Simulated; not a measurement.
WAs4Ge2:
```
CELL_PARAMETERS angstrom
      3.64983     0.00000     0.00000
     -1.82491     3.16084     0.00000
      0.00000     0.00000    46.00000
ATOMIC_POSITIONS crystal
  As 0.33333 0.66667 0.39109
  Ge 0.66667 0.33333 0.41608
  As 0.66667 0.33333 0.46839
  W  0.00000 0.00000 0.50000
  As 0.66667 0.33333 0.53161
  Ge 0.66667 0.33333 0.58392
  As 0.33333 0.66667 0.60891
```
The layer is periodic in x and y and isolated along z.

Relaxed with r²SCAN+D4. Special points in fractions of this cell's reciprocal vectors: Γ (0.000, 0.000, 0.000); M (0.500, 0.000, 0.000); K (0.333, 0.333, 0.000).

Q: List the band energies nearest the valence-band maximum at these points for the unnamed program at the r²SCAN+D4 with spin–orbit coupling level (PAW).

A: In eV from the valence-band maximum; about four levels below and three above (degenerate sets whole), none deeper than 8.9 eV; points with the same levels are listed once.

```
k                    below                above
-  -----------------------  -------------------
Γ  -0.67 -0.67 -0.31 -0.31  2.03 2.03 2.06 2.06
M  -1.42 -1.42 -1.17 -1.17  0.89 0.89 1.09 1.09
K   -2.25 -2.21 -0.54 0.00       0.21 0.24 0.57
```

Space group P-6m2 (MA2Z4 (prismatic core, outer Z over the empty site)-type). The layer was typed in or built on a layer type; whether it exists free-standing was not checked. The r²SCAN+D4 relaxation kept the symmetry of its start; whether a distortion lowers the energy is not shown. The run is not spin-polarised.

Potentials: the later of the program's two PAW sets.
